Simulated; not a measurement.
The relaxed structure here is a generated cell of Zr: the first start was made by placing the elements on the sites of a structure type, and the end was not matched to a known phase here, so it may be hypothetical. Known forms of Zr include space group No. 194.

The end point of a relaxation of Zr. All values below come from PBE (plane waves to 420 eV, PAW, scalar-relativistic).

```
CELL_PARAMETERS angstrom
      3.01635     0.00000     0.00000
     -1.50818     2.61224     0.00000
      0.00000     0.00000     3.02885
ATOMIC_POSITIONS crystal
  Zr 0.00000 0.00000 0.00000
```

**Question.** Find the space group and the Wyckoff positions (tolerance 0.01 Å).

**Answer.** Space group P6/mmm (No. 191); a = b = 3.016 Å, c = 3.029 Å, α = β = 90.00°, γ = 120.00°

```tsv
atom	site	symmetry	x	y	z
Zr	1a	6/mmm	0.0000	0.0000	0.0000
```

This is the AFLOW prototype A_hP1_191_a (A_f, as in Sn).

**Question.** Give the shortest distances between elements (the closest pairs, up to four, under 3.6 Å).

**Answer.** Zr–Zr 3.02 Å.

The volume per atom comes out as 23.87 Å³. The band gap is zero (metallic) and the density of states at the Fermi level is about 0.72 states/eV/atom (0.05 eV Fermi–Dirac broadening, 18×18×15 k-mesh).

No spin polarisation in the result.

The run could not lose the symmetry of its start: the end is stationary, and may be a saddle point rather than a minimum.

It was reached from a disturbed copy of a Pm-3m (No. 221) cell (simple cubic type), against which it lies -0.51 eV/atom.
